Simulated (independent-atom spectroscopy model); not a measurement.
Simulated for a thin foil from relativistic binary-encounter-Bethe cross sections with tabulated yields, Coster-Kronig feeding and branching; no absorption or detector response. Only a fixed set of main lines is modelled (Kα, Kβ; from Sc Lℓ, Lη, Lα, Lβ1-4,6,15, Lγ1-3; from Gd Mα and Mβ, which are rough), and Siegbahn partners within 80 eV are merged at their weighted mean. Lines under 0.5 % are left out. Conditions: 60 keV beam, spectrum up to 10 keV.

Problem. Every element of the compound shows at least one peak. Which elements are present, and in what ratio?

```
energy (keV)  relative intensity
       0.811                 6.2
       0.831                 1.5
       0.929               100.0
       0.949                25.7
       1.022                 5.0
       3.045                 1.1
       3.443                28.5
       3.663                12.0
       3.734                 4.9
       3.905                 3.4
       4.132                 1.4
       4.376                0.98
       8.041                70.5
       8.905                 9.4
```

In this model the signal per atom, relative to the largest, is 1.00 for the peak at 0.929, 0.854 for the peak at 3.443.

Solution. Cu₃Sn. Assignments: 0.811 Cu Lℓ, 0.831 Cu Lη, 0.929 Cu Lα1,2, 0.949 Cu Lβ1, 1.022 Cu Lβ3,4, 3.045 Sn Lℓ, 3.443 Sn Lα1,2, 3.663 Sn Lβ1, 3.734 Sn Lβ3,4, 3.905 Sn Lβ2,15, 4.132 Sn Lγ1, 4.376 Sn Lγ2,3, 8.041 Cu Kα1,2, 8.905 Cu Kβ1,3. Intensity over signal per atom gives Cu 100.0/1.00 ≈ 100, Sn 28.5/0.854 ≈ 33, in the ratio 3 : 1.
